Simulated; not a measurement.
Input file for the program:

Input:
```yaml
crystal:
  lattice:
    - [0.0, 3.3636515708, 3.3636515708]
    - [3.3636515708, 0.0, 3.3636515708]
    - [3.3636515708, 3.3636515708, 0.0]
  atoms:
    - { symbol: Se, position: [0.25, 0.25, 0.25] }
    - { symbol: Sn, position: [0.0, 0.0, 0.0] }
kpoints:
  mp_grid: { grid: [5, 5, 5] }
hamiltonian:
  xc: hse06
  pseudopotentials: { paw: { folder: ./paw }, kind: paw }
scf:
  n_extra_bands: 6
  occupations: { method: gaussian, width: 0.02 }
output:
  eigenvalues: true
  eigenstates:
    e_range: [-9.0, 8.0]
    kpoints:
      - [0.0, 0.0, 0.0]  # GAMMA
      - [0.5, 0.0, 0.5]  # X
      - [0.5, 0.5, 0.5]  # L
      - [0.5, 0.25, 0.75]  # W
      - [0.375, 0.375, 0.75]  # K
      - [0.625, 0.25, 0.625]  # U
```

Output (shortened):

```
Pseudopotential: Se, paw, valence charge 16
Pseudopotential: Sn, paw, valence charge 14
Functional definition: HSE06
Crystal: 2 atoms, lattice volume = 76.114 Å³
Basis set: ecut = 420 eV, 1459 PW (Γ)
Bands: 21, of which v1, the nominal top of the filled ones, is band 15 counted from 1 (14 counted from 0)
Symmetry: 24 space group operations
Space group: F-43m (ITA 216), of the structure as read, at distance tolerance 4.2e-5 Å
k-points: 10 of 125 (time reversal used)
SCF iter   1: F=—  HF=-11493.902944 eV  |F-HF|=—  |Δ(HF+E_count)|=         —  Δρ=2.26e-2  dr2=4.14e-1  ethr=1.00e-1  ⟨swp⟩=8.3  Hψ=657  notcnv=0
preconditioner: auto → none
SCF iter   2: F=—  HF=-11493.801697 eV  |F-HF|=—  |Δ(HF+E_count)|=   1.01e-1  Δρ=9.60e-3  dr2=9.17e-2  ethr=1.38e-3  ⟨swp⟩=4.9  Hψ=621  notcnv=0  defer=1
SCF iter   3: F=—  HF=-11493.785768 eV  |F-HF|=—  |Δ(HF+E_count)|=   1.59e-2  Δρ=4.50e-3  dr2=2.02e-2  ethr=3.06e-4  ⟨swp⟩=3.2  Hψ=512  notcnv=0  defer=1
iter 4 solved again at ethr=1.39e-6 eV; its pass at ethr=6.73e-5 eV (dr2=4.16e-4 eV) is discarded
SCF iter   4: F=—  HF=-11493.781583 eV  |F-HF|=—  |Δ(HF+E_count)|=   4.19e-3  Δρ=6.87e-4  dr2=4.25e-4  ethr=1.39e-6  ⟨swp⟩=3.6  Hψ=1023  notcnv=0  defer=2
SCF iter   5: F=—  HF=-11493.781770 eV  |F-HF|=—  |Δ(HF+E_count)|=   1.87e-4  Δρ=2.35e-4  dr2=1.95e-5  ethr=1.39e-6  ⟨swp⟩=3.4  Hψ=499  notcnv=0  defer=2
SCF iter   6: F=-11493.781806 eV  HF=-11493.781808 eV  |F-HF|=1.61e-6  |Δ(HF+E_count)|=   3.82e-5  Δρ=3.28e-5  dr2=6.77e-7  ethr=6.50e-8  ⟨swp⟩=3.8  Hψ=460  notcnv=0
SCF 1 stopped early in 6 iterations: F = -11493.781806 eV  dr2 = 6.77e-7
Crystal: 2 atoms, lattice volume = 76.114 Å³
Exchange kernel: α = 0.2500, screened, ω = 0.2079 Å⁻¹, Wigner–Seitz truncation, v(0) = 1046.5922 eV·Å³, q-mesh 5×5×5, nearest image of the exchange supercell L …
Frozen-core exchange: fock
SCF iter   1: F=—  HF=-11499.183450 eV  |F-HF|=—  |Δ(HF+E_count)|=         —  Δρ=4.25e-3  dr2=2.44e-2  ethr=2.26e-8  ⟨swp⟩=12.3  Hψ=1264  notcnv=0
preconditioner: auto → none
SCF iter   2: F=—  HF=-11499.171531 eV  |F-HF|=—  |Δ(HF+E_count)|=   1.19e-2  Δρ=1.51e-3  dr2=1.76e-3  ethr=2.26e-8  ⟨swp⟩=5.0  Hψ=828  notcnv=0
SCF iter   3: F=—  HF=-11499.177506 eV  |F-HF|=—  |Δ(HF+E_count)|=   5.98e-3  Δρ=8.23e-4  dr2=5.56e-4  ethr=2.26e-8  ⟨swp⟩=5.0  Hψ=796  notcnv=0
SCF iter   4: F=—  HF=-11499.177312 eV  |F-HF|=—  |Δ(HF+E_count)|=   1.95e-4  Δρ=1.84e-4  dr2=3.27e-5  ethr=2.26e-8  ⟨swp⟩=4.0  Hψ=583  notcnv=0
SCF iter   5: F=—  HF=-11499.177406 eV  |F-HF|=—  |Δ(HF+E_count)|=   9.44e-5  Δρ=9.99e-5  dr2=1.87e-5  ethr=2.26e-8  ⟨swp⟩=4.0  Hψ=507  notcnv=0
SCF iter   6: F=-11499.177402 eV  HF=-11499.177402 eV  |F-HF|=2.11e-8  |Δ(HF+E_count)|=   4.69e-6  Δρ=1.08e-5  dr2=2.72e-6  ethr=2.26e-8  ⟨swp⟩=3.0  Hψ=404  notcnv=0
SCF 2 stopped early in 6 iterations: F = -11499.177402 eV  dr2 = 2.72e-6
hybrid outer 1: dexx = +6.926e-3 eV, tail = 6.56e-5 eV
Crystal: 2 atoms, lattice volume = 76.114 Å³
Exchange kernel: α = 0.2500, screened, ω = 0.2079 Å⁻¹, Wigner–Seitz truncation, v(0) = 1046.5922 eV·Å³, q-mesh 5×5×5, nearest image of the exchange supercell L …
Frozen-core exchange: fock
SCF iter   1: F=—  HF=-11499.177267 eV  |F-HF|=—  |Δ(HF+E_count)|=         —  Δρ=4.76e-5  dr2=9.72e-7  ethr=1.09e-6  ⟨swp⟩=3.3  Hψ=466  notcnv=0
preconditioner: auto → none
SCF iter   2: F=—  HF=-11499.177268 eV  |F-HF|=—  |Δ(HF+E_count)|=   2.47e-7  Δρ=2.26e-5  dr2=1.94e-7  ethr=2.88e-9  ⟨swp⟩=4.0  Hψ=589  notcnv=0
SCF iter   3: F=-11499.177268 eV  HF=-11499.177268 eV  |F-HF|=4.41e-8  |Δ(HF+E_count)|=   3.96e-7  Δρ=7.48e-6  dr2=5.71e-8  ethr=3.68e-10  ⟨swp⟩=4.0  Hψ=563  notcnv=0
SCF 3 converged in 3 iterations: F = -11499.177268 eV  dr2 = 5.71e-8
hybrid outer 2: dexx = +4.390e-7 eV, tail = 1.37e-7 eV, Δε = 4.57e-3 eV (about 4.24e-4 eV left of the loop's levels)
NSCF: frozen V_eff on 6 k-points
hybrid SCF converged: 2 outer / 9 inner (+6 warm-up), last move |dexx| = 4.39e-7 eV, tail = 1.37e-7 eV
Stability not checked (fock_operator)
Free energy (F): -11499.177268 eV
Frozen-core exchange: fock
Harris-Foulkes:  -11499.177268 eV  (|F-HF|=4.41e-8)
Internal energy: -11499.177268 eV  (E = F + TS)
E sigma→0 (E₀):  -11499.177268 eV
Fermi energy:    5.273293 eV
--- Per-component energies (eV) ---
  E_band       = -660.426226
  E_kinetic    = 274.292641
  E_local      = -4522.655627  (includes V_loc(G=0)·N_el)
  E_nonlocal   = -212.928608
  E_hartree    = 2276.529814
  E_xc         = -169.119013
  E_vxc        = -136.052289  (∫ρ·V_xc dr)
  E_exx        = -104.077364  (= α·E_x^exact, valence–valence)
  E_paw        = -6437.986880  (= ΣΔE_a)
  E_vpaw       = -407.994124  (= ΣTr[D̂ρ^β])
  E_aug_tail   = -0.000058  (compensation charges beyond the density's cutoff)
  E_ewald      = -2602.420078
  E_core_change = -0.812095  (= ΣΔE_core)
  E_smearing   =  0.000000  (= −TS)
  E_closure    =  0.000000  (closes the sum)
  Σ components = -11499.177268   (vs F -11499.177268, Δ=0.00e0)
  [band-id]    e_kinetic+e_local+e_nonlocal+2·e_hartree+e_vxc+2·e_exx+e_vpaw+e_augmentation_tail = -660.433165   (vs E_band -660.426226, Δ=-6.94e-3)
--- Band table (eV; the first three rows and the last of 10) ---
  k-point 0: bands = ["-46.3127", "-46.3127", "-46.3127", "-46.3105", "-46.3105", "-18.8565", "-18.8565", "-18.8565", "-18.8386", "-18.8386", "-9.4874", "-0.5265", "2.5343", "2.5343", "2.5343", "7.1162", "7.1162", "7.1162", "10.4967", "13.3031", "13.3031"]
  k-point 1: bands = ["-46.3127", "-46.3127", "-46.3127", "-46.3105", "-46.3105", "-18.8575", "-18.8552", "-18.8552", "-18.8386", "-18.8386", "-9.3229", "-1.4482", "2.3140", "2.3140", "2.9144", "7.2668", "7.4945", "7.4945", "11.7481", "12.5303", "12.5303"]
  k-point 2: bands = ["-46.3128", "-46.3127", "-46.3127", "-46.3105", "-46.3105", "-18.8592", "-18.8534", "-18.8534", "-18.8383", "-18.8383", "-9.0173", "-2.5832", "2.0170", "2.0170", "2.8889", "7.8859", "7.8859", "8.7014", "11.9734", "13.1992", "13.1992"]
  k-point 9: bands = ["-46.3128", "-46.3127", "-46.3127", "-46.3105", "-46.3104", "-18.8618", "-18.8519", "-18.8498", "-18.8397", "-18.8376", "-8.8167", "-2.9249", "0.8551", "1.3180", "4.9241", "6.9469", "8.2104", "9.6593", "11.2121", "13.1206", "14.4611"]
```

Cost: about 90 core-seconds (a rough figure) on shared cores.

The start of the workflow was typed in or built on a structure type; neither database checked (COD, Materials Project) lists it. It is not the phase usual at ambient conditions (space group No. 62). The r²SCAN relaxation kept the symmetry of its start. With r²SCAN the phase is mechanically unstable. Spin–orbit coupling is left out wherever it is not named.

Potentials: the earlier of the program's two PAW sets. The files were generated under PBE; for other functionals the program regenerates the frozen cores, and in this HSE06 run the local potential too.

The program is a plane-wave DFT code.
